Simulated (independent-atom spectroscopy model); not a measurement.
# CsTlCuF₆: ion backscattering

Material: CsTlCuF₆, density 5.093 g/cm³ (from a DFT-relaxed cell). Simulated ion backscattering from a thin film (Rutherford cross sections with L'Ecuyer screening, mean atomic weights, no energy loss or resonances); ideal resolution, and atoms about as light as the ion give no peak.

Conditions: 2.3 MeV ⁴He ions, scattering angle 170°.

```csv
energy (keV),assignment,relative intensity,kinematic factor,cross section (b/sr)
984,F,6.9,0.4278,0.0736
1791,Cu,12.9,0.7785,0.827
2041,Cs,46.3,0.8873,2.98
2128,Tl,100.0,0.9252,6.42
```

Q: How do the shares of the listed intensity compare with the atomic fractions?

A: Tl: 60.2 % of the intensity, 11.1 % of the atoms; Cs: 27.9 % of the intensity, 11.1 % of the atoms; Cu: 7.8 % of the intensity, 11.1 % of the atoms; F: 4.1 % of the intensity, 66.7 % of the atoms. The Rutherford cross section grows roughly as Z².
